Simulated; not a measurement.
# Energy over volume and axial ratio for SiO2 (space group I-42d)

SiO2 (space group I-42d)

```xyz
6
Lattice="-2.4729 2.4729 3.6569 2.4729 -2.4729 3.6569 2.4729 2.4729 -3.6569" Properties=species:S:1:pos:R:3 pbc="T T T"
Si     0.0000     0.0000     0.0000
Si     0.0000     2.4729     1.8285
O      0.4856     1.2365     0.9142
O     -1.2365     1.9873     2.7427
O     -0.4856     3.7094     0.9142
O      1.2365     2.9586     2.7427
```

Grid over V/V₀ and (c/a)/(c/a)₀, subscript 0 meaning the relaxed cell; the conventional c axis lies along z; no internal relaxation.

All values below come from r2SCAN (plane waves to 500 eV, PAW, scalar-relativistic). k mesh 9×9×9 (Γ-centred), Fermi-Dirac smearing 0.05 eV. Energies are smeared free energies. Stress and pressure are positive under compression. As the atoms are clamped, bonds stretch with the cell, which overstates energies and stresses. SiO2 was relaxed with its symmetry unable to fall. This structure of SiO2 comes from the Materials Project and wasn't matched to a measured cell, so whether it has been observed is unchecked; the measured cells at hand, not all of them at room temperature (No. 180 is high-temperature β-quartz), have space group No. 92 or 136 or 152 or 180. ΔE is measured from the relaxed starting cell.

ΔE (meV/atom), with V/V₀ across and (c/a)/(c/a)₀ down:

```
(c/a)/(c/a)₀ \ V/V₀  0.960  0.980  1.000  1.020  1.040
-------------------  -----  -----  -----  -----  -----
0.960                 15.6    5.7    2.9    6.2   15.3
0.980                 14.0    3.9    0.7    3.9   12.7
1.000                 13.5    3.3    0.0    3.0   11.8
1.020                 14.2    4.0    0.7    3.8   12.5
1.040                 16.1    6.0    2.9    6.1   15.0
```

P (GPa), with V/V₀ across and (c/a)/(c/a)₀ down:

```csv
(c/a)/(c/a)₀ \ V/V₀,0.960,0.980,1.000,1.020,1.040
0.960,7.27,3.35,-0.19,-3.39,-6.29
0.980,7.43,3.50,-0.06,-3.27,-6.18
1.000,7.50,3.56,0.00,-3.22,-6.13
1.020,7.50,3.56,0.00,-3.23,-6.14
1.040,7.42,3.48,-0.08,-3.30,-6.21
```

What the scan shows:

The modulus against c/a change at fixed volume, (3/4V)·∂²E/∂(ln c/a)² (fit, atoms clamped) is 29 GPa, an upper bound as the atoms could relax. Lowest place on the grid: V/V₀ = 1.000, (c/a)/(c/a)₀ = 1.000 (0.0 meV/atom). Highest place on the grid: V/V₀ = 0.960, (c/a)/(c/a)₀ = 1.040 (16.1 meV/atom).

The 25 points together took roughly 13 core-minutes.

(A scan under strain: stresses follow from slopes of the energy per volume, elastic moduli from its curvatures.)
